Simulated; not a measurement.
## Is this Co5W stable against decomposition?

All numbers below come from DFT PBE, scalar-relativistic, plane waves, PAW. All cells share a 420 eV cutoff and Γ-centred k meshes spaced at most about 0.3 Å⁻¹ (about 0.25 or finer for metals, 2π included). Spin is collinear.

Energies over the elements count from the elements' standard structures at the same level, with no fitted energy shifts.

All energies are static (0 K, no zero-point motion). Spin–orbit coupling, which can matter for W, is left out. Another magnetic order may lie lower.

The competitors are the elements and 3 reference phases of this chemical system (from databases or known types: Co3W, CoW, CoW3), relaxed at the same level; some compounds that the Crystallography Open Database lists (Co7W6) aren't among them, so the margin is a lower bound.

The candidate was reached from: Co and W ordered on fcc sites.

```
Co W
1.0
     2.61253    0.00000    0.00000
     0.00000    2.61253    0.00000
     0.00000    0.00000   10.34538
Co W
5 1
Direct
  0.00000 0.00000 0.84086
  0.50000 0.50000 0.00000
  0.00000 0.00000 0.15914
  0.50000 0.50000 0.31423
  0.50000 0.50000 0.68577
  0.00000 0.00000 0.50000
```

The lowest competing mixture at this composition:

```tsv
phase	space group	source	share of atoms	ΔE_f (eV/atom)
Co	-	element	0.3333	-0.0005
Co3W	P6_3/mmc (No. 194)	COD	0.6667	-0.090
```

The lowest database cell of Co (-0.0005) lies slightly below the reference, hence the non-zero entry.

**Question.** What are the hull's energy here, the candidate's formation energy and its margin?

**Answer.** The hull lies at -0.060 eV/atom, the weighted sum of the last column. The candidate has 0.088 eV/atom, which is at least 148 meV/atom above it. The candidate matches no cell in the subsets of the Crystallography Open Database and the Materials Project at hand. Checks: no imaginary mode at Γ (other wave vectors untested). It carries parallel moments up to 1.5 μB.
